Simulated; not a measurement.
CrGeN4Si:
```
CELL_PARAMETERS angstrom
      2.90169     0.00000     0.00000
     -1.45085     2.51294     0.00000
      0.00000     0.00000    41.00000
ATOMIC_POSITIONS crystal
  N  0.66667 0.33333 0.41336
  Si 0.00000 0.00000 0.42589
  N  0.00000 0.00000 0.46861
  Cr 0.33333 0.66667 0.49633
  N  0.00000 0.00000 0.52398
  Ge 0.00000 0.00000 0.56971
  N  0.66667 0.33333 0.58664
```
The layer is periodic in x and y and isolated along z.

Relaxed with PBE. Special points in fractions of this cell's reciprocal vectors: Γ (0.000, 0.000, 0.000); M (0.500, 0.000, 0.000); K (0.333, 0.333, 0.000).

### Question
List the band energies nearest the valence-band maximum at these points for DFT-PBE with PAW potentials.

### Answer
In eV from the valence-band maximum; about four levels below and three above (degenerate sets whole), none deeper than 8.9 eV; points with the same levels are listed once.

| k | below | above |
|---|---|---|
| Γ | -2.18 -2.18 -1.77 0.00 | 1.92 1.92 2.18 2.18 |
| M | -2.82 -2.22 -1.91 -0.92 | 0.89 1.03 2.01 |
| K | -3.12 -2.57 -2.40 -0.64 | 0.28 1.63 2.47 |

Space group P3m1 (Janus MA2Z4-type). The layer was typed in or built on a layer type; whether it exists free-standing was not checked. Symmetry was held in the PBE relaxation; whether a distortion lowers the energy is not shown. The workflow began spin-polarised and lost its moments. The cell computed holds one magnetic atom, so no antiferromagnetic order was within reach. Spin–orbit coupling is left out wherever it is not named.

Potentials: the later of the program's two PAW sets.
